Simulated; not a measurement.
# Li$_{3}$Cu under strains and displacements

All numbers below come from DFT PBEsol, scalar-relativistic, plane waves, PAW.

Plane waves to 420 eV, a k mesh through Γ of 14×14×14 on the computed 4-atom cell and Gaussian smearing (0.10 eV); no spin polarisation.

Reference cell:

```
Li Cu
1.0
    -2.02338    2.02338    3.59220
     2.02338   -2.02338    3.59220
     2.02338    2.02338   -3.59220
Li Cu
3 1
Direct
  0.75000 0.25000 0.50000
  0.25000 0.75000 0.50000
  0.50000 0.50000 0.00000
  0.00000 0.00000 0.00000
```

Each variant moves atoms of this cell by the vectors given, if any (Å), and then applies a symmetric strain (tensor components, Cartesian axes). The reference cell isn't relaxed at this level. Energies are per atom at zero smearing, counted from the lowest variant. Pressure is positive in compression.

1. strain (xx yy zz yz xz xy, %) -1.98 -1.98 -7.98 0.00 0.00 0.00
2. strain (xx yy zz yz xz xy, %) -1.63 -1.63 4.37 0.00 0.00 0.00
3. strain (xx yy zz yz xz xy, %) 2.28 2.28 -6.72 0.00 0.00 0.00

```json
{"result": "A", "ΔE (meV/atom)": "20.8", "P (GPa)": "4.38"}
{"result": "B", "ΔE (meV/atom)": "0.0", "P (GPa)": "-0.34"}
{"result": "C", "ΔE (meV/atom)": "0.9", "P (GPa)": "0.71"}
```

Q: Which variant gave which result?

A: A is 1, B is 2, C is 3. The pressure falls as the cell grows: from the smallest volume to the largest the variants are 1, 3, 2.

Timing: 3 timed runs behind this (PBEsol single point; inputs of 4 atoms) needed 20 to 23 s of wall time each, on one thread (processor not recorded). The program was a development build.
